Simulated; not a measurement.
A plane-wave DFT run (scalar-relativistic PAW potentials unless the input names others): input and command.

```yaml
crystal:
  lattice:
    - [3.64095093, 0.0, 0.0]
    - [-1.82047546, 3.153156, 0.0]
    - [0.0, 0.0, 3.53945987]
  atoms:
    - { symbol: Te, position: [0.0, 0.0, 0.5] }
    - { symbol: Te, position: [0.3333333333, 0.6666666667, 0.0] }
    - { symbol: Te, position: [0.6666666667, 0.3333333333, 0.0] }
    - { symbol: Ru, position: [0.0, 0.0, 0.0] }
basis:
  ecutwfc: 420
kpoints:
  mp_grid: { grid: [12, 12, 10] }
hamiltonian:
  xc: pbe
scf:
  occupations: { method: gaussian, width: 0.1 }
  max_iter: 60
output:
  forces: true
  eigenvalues: true
  stress: true
```

```bash
dft run input.yaml --threads 1 --pin off --max-ram 2560MiB --backend cpu --events-out ev --progress --plain --runs-dir out
```

Abridged log:
```
Basis set: ecut = 420 eV, 767 PW (Γ), exchange–correlation on 50×50×48 points (8 copies of the dense FFT grid, shifted against one another)
Bands: 39, of which v1, the nominal top of the filled ones, is band 32 counted from 1 (31 counted from 0)
Symmetry: 24 space group operations
k-points: 114 of 1440
SCF iter   1: F=—  HF=-26745.551057 eV  |F-HF|=—  |Δ(HF+E_count)|=         —  Δρ=1.30e-1  dr2=1.03e1  ethr=1.77e-3  ⟨swp⟩=8.0  Hψ=21996  notcnv=0  defer=28
SCF iter   2: F=—  HF=-26743.438171 eV  |F-HF|=—  |Δ(HF+E_count)|=    2.11e0  Δρ=7.40e-2  dr2=2.90e0  ethr=1.77e-3  ⟨swp⟩=3.0  Hψ=8011  notcnv=0  defer=221
SCF iter   3: F=—  HF=-26742.631177 eV  |F-HF|=—  |Δ(HF+E_count)|=   8.07e-1  Δρ=1.90e-2  dr2=1.77e-1  ethr=1.77e-3  ⟨swp⟩=3.0  Hψ=9098  notcnv=0  defer=219
SCF iter   4: F=—  HF=-26742.564284 eV  |F-HF|=—  |Δ(HF+E_count)|=   6.69e-2  Δρ=2.82e-3  dr2=2.64e-3  ethr=2.76e-4  ⟨swp⟩=2.7  Hψ=8415  notcnv=0  defer=219
SCF iter   5: F=—  HF=-26742.564364 eV  |F-HF|=—  |Δ(HF+E_count)|=   7.98e-5  Δρ=9.50e-4  dr2=3.21e-4  ethr=4.12e-6  ⟨swp⟩=2.0  Hψ=7928  notcnv=0  defer=219
SCF iter   6: F=—  HF=-26742.564272 eV  |F-HF|=—  |Δ(HF+E_count)|=   9.17e-5  Δρ=2.44e-4  dr2=2.55e-5  ethr=5.02e-7  ⟨swp⟩=3.0  Hψ=8048  notcnv=0  defer=219
SCF iter   7: F=—  HF=-26742.564190 eV  |F-HF|=—  |Δ(HF+E_count)|=   8.20e-5  Δρ=5.66e-5  dr2=1.01e-6  ethr=3.98e-8  ⟨swp⟩=2.0  Hψ=5880  notcnv=0  defer=219
SCF iter   8: F=-26742.564190 eV  HF=-26742.564190 eV  |F-HF|=7.29e-8  |Δ(HF+E_count)|=   3.64e-7  Δρ=9.95e-6  dr2=4.34e-8  ethr=1.56e-10  ⟨swp⟩=13.2  Hψ=24051  notcnv=0
SCF 1 converged in 8 iterations: F = -26742.564190 eV  dr2 = 4.34e-8
SCF converged after 8 iterations
Free energy (F): -26742.564190 eV
Harris-Foulkes:  -26742.564190 eV  (|F-HF|=7.29e-8)
Internal energy: -26742.553625 eV  (E = F + TS)
E sigma→0 (E₀):  -26742.558907 eV
Entropy (-TS):   -0.010565 eV (-2.641 meV/atom)
Fermi energy:    38.557262 eV
--- Forces (eV/Å), atoms counted from 1 ---
  atom   1  Te     0.00000000     0.00000000     0.00000000
  atom   2  Te     0.00000000     0.00000000     0.00000000
  atom   3  Te     0.00000000     0.00000000     0.00000000
  atom   4  Ru     0.00000000     0.00000000     0.00000000
--- Stress (GPa, compression-positive) ---
      750.753307       0.000000       0.000000
        0.000000     750.753307       0.000000
        0.000000       0.000000     874.374469
  P = ⅓ Tr σ = 791.9604 GPa (7919.604 kbar)
```

**Question.** The run was meant for a cell not far from equilibrium. What should be changed?

**Answer.** The fault is a lattice far too small (lattice vectors times 0.700). Setting it back cures it. The run converged all the same, with an energy at zero smearing 18.5 eV/atom above the reference's, pressure 791.96 GPa, largest force 0.000 eV/Å, no gap on the mesh, so convergence alone doesn't show that an input is right. A reference run of the cell with lattice vectors 5.2014 0.0000 0.0000; -2.6007 4.5045 0.0000; 0.0000 0.0000 5.0564 Å and the atoms in their places converged, and the end of its own relaxation has pressure 0.00 GPa, largest force 0.000 eV/Å, no gap on the mesh.

The run took 11 s on 1 thread of Arm Neoverse V2, with other jobs on the host, peak memory 0.4 GiB.